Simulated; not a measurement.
**Mg2TeS: a bulk modulus from differences**

The structure comes from a generated guess, relaxed at this level; another structure or a mixture of phases may lie lower.

Method: DFT PBE, scalar-relativistic, plane waves, PAW. Settings of the last relaxation (4-atom cell): 420 eV, 12×12×12 k points, Gaussian smearing of 0.02 eV, no spin polarisation.

Space group R-3m:H (No. 166). a = 3.966 Å, b = 3.966 Å, c = 19.494 Å, α = 90.00°, β = 90.00°, γ = 120.00°
| atom | site | symmetry | x | y | z |
| --- | --- | --- | --- | --- | --- |
| Mg | 6c | 3m | 0.3333 | 0.6667 | 0.9255 |
| Te | 3b | -3m | 0.6667 | 0.3333 | 0.8333 |
| S | 3a | -3m | 0.0000 | 0.0000 | 0.0000 |

The cell was set to several volumes, with shape and atoms relaxed at each where symmetry leaves them free. Pressure is positive in compression, and energies count from the lowest row.

| row | V (Å³/atom) | P (GPa) | ΔE (meV/atom) | gap on mesh (eV) |
| --- | --- | --- | --- | --- |
| 1 | 19.473 | 9.47 | 70.3 | 0.34 |
| 2 | 20.137 | ? | ? | ? |
| 3 | 20.801 | 4.00 | 15.7 | 0.36 |
| 4 | 21.465 | 1.85 | 3.7 | 0.37 |
| 5 | 22.129 | 0.00 | 0.0 | 0.38 |
| 6 | 22.793 | -1.58 | 3.4 | 0.38 |
| 7 | 23.457 | -2.94 | 12.8 | 0.38 |
| 8 | 24.342 | -4.45 | 33.3 | 0.38 |

Q: Find B = −V·ΔP/ΔV from rows 4 and 6 and from rows 1 and 3, and from the two its slope B′ and its value B0 at zero pressure.

A: Rows 4 and 6 give −(21.465 + 22.793)/2 × (-1.58 − (1.85))/(22.793 − 21.465) = 57.2 GPa at a mean pressure of 0.14 GPa. Rows 1 and 3 give −(19.473 + 20.801)/2 × (4.00 − (9.47))/(20.801 − 19.473) = 82.9 GPa at a mean pressure of 6.74 GPa. So B′ = (82.9 − 57.2)/(6.74 − (0.14)) = 3.89 and B0 = 57.2 − 3.89 × (0.14) = 56.7 GPa. A third-order Birch–Murnaghan fit to all the energies gives B0 = 56.9 GPa and B′ = 4.1.

Q: Estimate the pressure and energy of row 2.

A: From row 5, V0 = 22.129 × (1 + (0.00)/56.7) = 22.129 Å³/atom. Murnaghan's form P = (B0/B′)·[(V0/V)^B′ − 1] gives (56.7/3.89) × [(22.129/20.137)^3.89 − 1] = 6.46 GPa; the computed pressure is 6.52 GPa, so the estimate is off by -0.06 GPa. The work of compression from row 3, with the mean of the two pressures, gives ΔE = 15.7 + (6.46 + 4.00)/2 × (20.801 − 20.137)/160.2 × 1000 = 37.4 meV/atom (1 eV/Å³ = 160.2 GPa); the computed value is 37.4 meV/atom.

Q: Fit the gap against pressure through the other rows and estimate it at the computed pressure of row 2.

A: Over the 7 rows the mean pressure is 0.9071 GPa and the mean gap is 0.370 eV. The sums of products of deviations are S_xx = 134.3 and S_xy = -0.4138, so the slope is -0.4138/134.3 = -0.003081 (r = -0.95, rms misfit 0.00 eV). At 6.52 GPa the line gives 0.370 + (-0.003081) × (6.52 − 0.9071) = 0.35 eV. The computed value is 0.35 eV, so the line is off by 0.00 eV, less than the largest miss among the fitted rows (0.01 eV). 

Spin–orbit coupling, which can matter for Te, is left out. Kohn–Sham gaps at this level usually fall short of measured ones. The missing spin–orbit coupling can work the other way here. Small gaps are read on the mesh alone, and bands can cross between its points. All volumes keep the k mesh of the relaxed cell. A later test with randomly moved atoms came back to the same energy, though modes that don't fit the test's cell weren't probed.

Wall time of the runs with 4 atoms in the input, where recorded: PBE fixed-volume relaxation (7 runs), 56 to 74 s each; PBE cell relaxation, 68 s. They ran on one thread of Intel Xeon at 2.8 GHz (Skylake/Cascade Lake). Launch command: `dft run input.yaml --threads 1 --pin off --max-ram 2560MiB --backend cpu --events-out ev --progress --plain --runs-dir out`. Each time covers all that its run computed. The hosts were shared with other jobs. The program was a development build.
